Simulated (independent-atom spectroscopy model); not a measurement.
## Pr₂MgMn₂Ge₂O₁₀: microprobe k-ratios

Material: Pr₂MgMn₂Ge₂O₁₀, density 4.97 g/cm³ (from a DFT-relaxed cell). Simulated microprobe data: single-scattering Monte Carlo (8000 tracks, Dirac elastic cross sections, Joy-Luo stopping), k-ratios against notional pure-element standards, absorption on the way out, no fluorescence or Coster-Kronig feeding. H to Be give no line. Absorption of lines under 1 keV comes from tables that are poor there, so their k-ratios are uncertain by tens of per cent; lines near an edge of the matrix are ill-defined too.

Beam 20 keV at normal incidence, take-off angle 40°.

```csv
line,mass share (%),k-ratio,k / mass fraction,escaping fraction,mean depth (nm)
Pr Lα,39.1,0.348,0.89,0.93,490
Mg Kα,3.4,0.00995,0.30,0.20,600
Mn Kα,15.2,0.149,0.98,0.95,480
Ge Lα,20.1,0.0788,0.39,0.24,600
O Kα,22.2,0.129,0.58,0.25,630
```

Run: 1.0 s of CPU time on 1 thread of Intel(R) Xeon(R) Processor @ 2.60GHz (shared host), peak memory 0.87 GiB. The time includes the standards where they had not yet been cached.
